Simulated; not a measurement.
PrMg₃:
```yaml
crystal:
  lattice:
    - [0.00000, 3.72793, 3.72793]
    - [3.72793, 0.00000, 3.72793]
    - [3.72793, 3.72793, 0.00000]
  atoms:
    - { symbol: Mg, position: [0.50000, 0.50000, 0.50000], spin: 0.0 }
    - { symbol: Pr, position: [0.00000, 0.00000, 0.00000], spin: 2.6 }
    - { symbol: Mg, position: [0.25000, 0.25000, 0.25000] }
    - { symbol: Mg, position: [0.75000, 0.75000, 0.75000] }
```

Relaxed with r²SCAN. Special points in fractions of this cell's reciprocal vectors: Γ (0.000, 0.000, 0.000); X (0.500, 0.000, 0.500); U (0.625, 0.250, 0.625); K (0.375, 0.375, 0.750); L (0.500, 0.500, 0.500); W (0.500, 0.250, 0.750).

Task: List the band energies nearest the Fermi level at these points for r²SCAN (plane waves, PAW).

Result: In eV from the Fermi level; about four levels below and three above (degenerate sets whole), none deeper than 8.9 eV; points with the same levels are listed once.

```tsv
k	below	above
Γ ↑	-0.83 -0.83 -0.50 -0.50	0.09 0.93 0.93 0.93
X ↑	-0.86 -0.64 -0.58 -0.02	0.36 0.80 1.25
U ↑	-0.89 -0.73 -0.59 -0.21	0.22 1.24 1.24
L ↑	-0.98 -0.97 -0.61 -0.55 -0.01	0.77 1.24 1.43
W ↑	-2.79 -2.79 -1.93 -0.62 -0.62	0.13 0.99 0.99
Γ ↓	-6.14 -0.53 -0.53 -0.52	1.18 1.27 1.54
X ↓	-2.95 -2.10 -0.38 -0.38	1.10 2.35 2.38 2.38 2.38
U ↓	-2.81 -2.77 -0.51 -0.41	1.68 2.31 2.32
L ↓	-3.93 -3.82 -0.82 -0.80	1.13 1.84 1.87
W ↓	-3.24 -2.67 -2.67 -1.73	1.07 1.07 1.98
```

Space group Fm-3m. The workflow started from an entry of the Crystallography Open Database (COD). Its standing as an ambient phase is unchecked. Symmetry was held in the r²SCAN relaxation; its stability against distortions is not shown here. Magnetic state: ferromagnetic, the only order run, not a proven ground state. The cell computed holds one magnetic atom, so no antiferromagnetic order was within reach. Caveat: open 4f shells can settle in a state that is not the lowest. The 4f occupation found here breaks the cubic symmetry of the lattice: levels that would be threefold at Γ are split, and X, U, K or W points that the lattice makes equivalent can have different levels, so the table holds for the points as given. Other orbital occupations within this spin state were not tried. No Hubbard U is applied. Scalar-relativistic: spin–orbit coupling is off unless named, which matters more the heavier the elements.

Potentials: the later of the program's two PAW sets.
